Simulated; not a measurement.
Ge3N4 (P6_3/m), relaxed with LDA (plane waves, PAW): a = b = 7.991 Å, c = 3.060 Å, α = β = 90.00°, γ = 120.00°.

| Quantity | Result |
|---|---|
| gap (eV) | 2.37 |
| ΔH_f (eV/atom) | -0.30 |
| B₀ by P(V) fit (GPa) | 197 |
| K_Hill (GPa) | 199 |
| G_Hill (GPa) | 83.1 |
| highest Γ mode, no LO–TO term (cm⁻¹) | 910 |
| electron conductivity mass (mₑ) | 0.27 |
| Θ_D (K) | 571 |

Problem. The same phase is relaxed and computed with PBEsol in the same code. What are the cell and these values now?

Solution. a = b = 8.0566 Å, c = 3.0846 Å, α = β = 90.00°, γ = 120.00°.

- gap (eV) = 2.09
- ΔH_f (eV/atom) = -0.15
- B₀ by P(V) fit (GPa) = 186
- K_Hill (GPa) = 187
- G_Hill (GPa) = 79.8
- highest Γ mode, no LO–TO term (cm⁻¹) = 890
- electron conductivity mass (mₑ) = 0.25
- Θ_D (K) = 561

All cells were relaxed under the symmetry of their starts (and spin orders); stability against distortions was not tested throughout. Scalar-relativistic: spin–orbit coupling is off unless named, which matters more the heavier the elements.

Potentials: the later of the program's two PAW sets.

The program is a plane-wave DFT code.

Formation energies count from the lowest solids of the elements computed at the same level, not from gases.
